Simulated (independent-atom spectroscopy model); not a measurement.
# X-ray reflectivity of Al / Al₂O₃ / GaAs

Model calculation of the specular X-ray reflectivity by Parratt recursion with Névot-Croce roughness and Henke factors; no beam divergence or background; θ is the grazing angle of incidence, not 2θ. Photon energy 8047.8 eV; layers from the top.

| layer | density (g/cm³) | thickness (nm) | roughness of its top (nm) |
| --- | --- | --- | --- |
| Al | 2.7 | 15.5 | 0.52 |
| Al₂O₃ | 3.49 | 4.58 | 0.92 |
| GaAs | 5.32 | substrate | 0.74 |

(θ (°), log₁₀ R): (0.100, -0.01), (0.150, -0.01), (0.200, -0.02), (0.250, -0.06), (0.300, -0.26), (0.350, -1.03), (0.400, -2.08), (0.450, -2.55), (0.500, -2.29), (0.550, -2.59), (0.600, -3.00), (0.650, -2.88), (0.700, -2.92), (0.750, -3.36), (0.800, -3.94), (0.850, -3.45), (0.900, -3.32), (0.950, -3.58), (1.000, -4.31), (1.050, -4.31), (1.100, -3.91), (1.150, -3.95), (1.200, -4.34), (1.250, -4.77), (1.300, -4.56), (1.350, -4.49), (1.400, -4.69), (1.450, -4.98), (1.500, -4.94), (1.550, -4.91), (1.600, -5.09), (1.650, -5.38), (1.700, -5.35), (1.750, -5.26), (1.800, -5.37), (1.850, -5.68), (1.900, -5.83), (1.950, -5.71), (2.000, -5.72), (2.050, -5.92), (2.100, -6.16), (2.150, -6.17), (2.200, -6.14), (2.250, -6.26), (2.300, -6.46), (2.350, -6.55), (2.400, -6.56), (2.450, -6.63), (2.500, -6.80), (2.550, -6.93)

The reflectivity stays below one half from 0.35° on. Away from its ends the grid shows 9 minima deeper than 0.02 in log₁₀ R, and log₁₀ R is -6.9 at 2.55°.
